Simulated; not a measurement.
**A table of calculated O-17 parameters**

Method: Kohn–Sham DFT, PBE, plane waves and PAW, scalar-relativistic, 420 eV cutoff. Q = -25.58 mb (Pyykkö 2018), I = 5/2. The cells come from the COD and the Materials Project (computed, not necessarily observed phases), with the atoms as given or relaxed (PBE, cell held). Spin–orbit coupling is left out, which moves gradients at and beside heavy atoms (Bi, La, W) by some per cent and at some sites by far more. At most two sites a crystal are listed; metals, magnetic cells and gradients under 0.03 × 10²¹ V/m² (0.12 where the gap is under 1 eV) that symmetry doesn't force to zero are left out, and those under about 0.1 are uncertain even in sign.

```json
{"crystal": "Sr4Nb3PO14", "space group": "P1", "first shell of O": "1 Nb at 1.88 Å; also 4 Sr at 2.60–2.82 Å, 1 P at 3.23 Å", "C_Q (MHz)": "1.44", "η": "0.50"}
{"crystal": "VBiO4", "space group": "I4_1/a", "first shell of O": "1 V at 1.73 Å; also 2 Bi at 2.44–2.49 Å", "C_Q (MHz)": "2.44", "η": "0.34"}
{"crystal": "Sr2MgZn2Sn2P4O16", "space group": "P1", "first shell of O": "1 P at 1.53 Å; also 2 Sr at 2.43–2.70 Å", "C_Q (MHz)": "-5.15", "η": "0.04"}
{"crystal": "Sr4Nb3PO14", "space group": "P1", "first shell of O": "1 P at 1.57 Å; also 3 Sr at 2.57–2.91 Å, 1 Nb at 2.57 Å", "C_Q (MHz)": "-6.58", "η": "0.26"}
{"crystal": "NaC3O3", "space group": "Fddd", "first shell of O": "1 C at 1.25 Å; also 3 Na at 2.47–2.83 Å", "C_Q (MHz)": "9.69", "η": "0.02"}
{"crystal": "NaC3O3", "space group": "Fddd", "first shell of O": "1 C at 1.25 Å; also 2 Na at 2.46 Å", "C_Q (MHz)": "9.76", "η": "0.02"}
{"crystal": "SrCl2O4", "space group": "Ccce", "first shell of O": "1 Cl at 1.59 Å; also 2 Sr at 2.61–2.62 Å", "C_Q (MHz)": "-14.2", "η": "0.36"}
{"crystal": "MgTeW3O12", "space group": "P1", "first shell of O": "2 W at 1.78–2.26 Å, angle 148°; also 1 Mg at 3.28 Å", "C_Q (MHz)": "1.78", "η": "1.00"}
{"crystal": "MgTeW3O12", "space group": "P1", "first shell of O": "1 W at 1.82 Å, 1 Mg at 2.16 Å; also 1 W at 2.40 Å", "C_Q (MHz)": "-1.78", "η": "0.61"}
{"crystal": "MgSb2P2O10", "space group": "P1", "first shell of O": "1 P at 1.57 Å, 1 Sb at 2.02 Å, angle 138°", "C_Q (MHz)": "-8.03", "η": "0.21"}
{"crystal": "SrCaLaBiO6", "space group": "Pc", "first shell of O": "1 Bi at 2.15 Å, 1 Ca at 2.35 Å, 1 La at 2.43 Å; also 2 Sr at 2.89–3.04 Å", "C_Q (MHz)": "-5.64", "η": "0.19"}
{"crystal": "Sr2MgZn2Sn2P4O16", "space group": "P1", "first shell of O": "1 P at 1.57 Å, 1 Zn at 2.07 Å, 1 Sn at 2.25 Å", "C_Q (MHz)": "-5.88", "η": "0.89"}
{"crystal": "MgSb2P2O10", "space group": "P1", "first shell of O": "1 P at 1.58 Å, 1 Mg at 2.13 Å, 1 Sb at 2.21 Å", "C_Q (MHz)": "-6.66", "η": "0.61"}
{"crystal": "SrCaLaBiO6", "space group": "Pc", "first shell of O": "1 Bi at 2.15 Å, 1 Ca at 2.34 Å, 1 Sr at 2.52 Å, 1 La at 2.62 Å; also 1 La at 3.20 Å", "C_Q (MHz)": "-5.19", "η": "0.36"}
```

By the number of first neighbours, |C_Q| spans 1.4 to 14 MHz with 1, 1.8 to 8.0 MHz with 2, 5.6 to 6.7 MHz with 3.

Where η is near 1 the sign of C_Q means little.

In NaC3O3 small gradients can still move by 0.1 × 10²¹ V/m² or more with the k-mesh.

The crystals are a selection from a larger pool of database entries, not a random sample of it.

Time and hardware: 8 timed runs behind this (inputs of 12 to 28 atoms) took 59 s to 19 min of wall time each (median 4.9 min), on 1 to 2 threads of various Arm Neoverse and Intel Xeon processors. Launch command of the longest: `dft run input.yaml --threads 2 --pin off --max-ram 5120MiB --backend cpu --events-out ev --progress --plain --runs-dir out`. The hosts were shared, and the program was a development build.
